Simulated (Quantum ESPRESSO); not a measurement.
```
CdCsCl3
1.0
    5.26440     0.00000     0.00000
    0.00000     5.26440     0.00000
    0.00000     0.00000     5.26440
Cs Cd Cl
1 1 3
Direct
  0.00000   0.00000   0.00000
  0.50000   0.50000   0.50000
  0.00000   0.50000   0.50000
  0.50000   0.00000   0.50000
  0.50000   0.50000   0.00000
```
The geometry is a computed Materials Project entry, not a measured one. It is CsCdCl3 in Pm-3m; whether this form has been observed was not checked. Stability against distortions was not tested.

A lattice sum over point charges, one formal value an element (Cs +1, Cd +2, Cl -1), with no Sternheimer factor, costs far less than a self-consistent run. Taken along the main axis of each site's self-consistent tensor, it gives:

| site | V along that axis, point charges (a.u.) |
|---|---|
| Cl (atoms 3, 4, 5) | 0.043 |

Problem. How do the values of the PAW reconstruction of the field gradient on a scalar-relativistic PBE ground state (a modified build of Quantum ESPRESSO, JTH datasets) compare?

Solution. 
| site | Vzz, PAW (a.u.) | PAW over point charges |
|---|---|---|
| Cl | 1.430 | 33 |
  Cores are frozen. Against all-electron runs on small test molecules, this scheme's |Vzz| missed by −3 to −9 % on Cl.
